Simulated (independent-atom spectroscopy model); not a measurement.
Calculated for a thin film: kinematic factor at the mean atomic weight, Rutherford cross section in the laboratory frame with L'Ecuyer screening, area = atoms × cross section. Energy loss, isotope splitting and nuclear resonances are left out, resolution is ideal, and atoms about as light as the ion give no peak. Conditions: 2.3 MeV ⁴He ions, scattering angle 165°.

Question: Which composition gives this spectrum?

```csv
energy (keV),relative intensity
1807,7.2
1927,18.4
2123,100.0
```

In this model the signal per atom, relative to the largest, is 0.145 for the peak at 1807, 0.245 for the peak at 1927, 1.00 for the peak at 2123.

A. Y₃Zn₂Au₄
B. Y₂Zn₄Au₅
C. Y₃Zn₂Au₂
D. Y₂ZnAu₅

Answer: A. Assignments: 1807 Zn, 1927 Y, 2123 Au. Intensity over signal per atom gives Zn 7.2/0.145 ≈ 50, Y 18.4/0.245 ≈ 75, Au 100.0/1.00 ≈ 100, in the ratio 2 : 3 : 4.
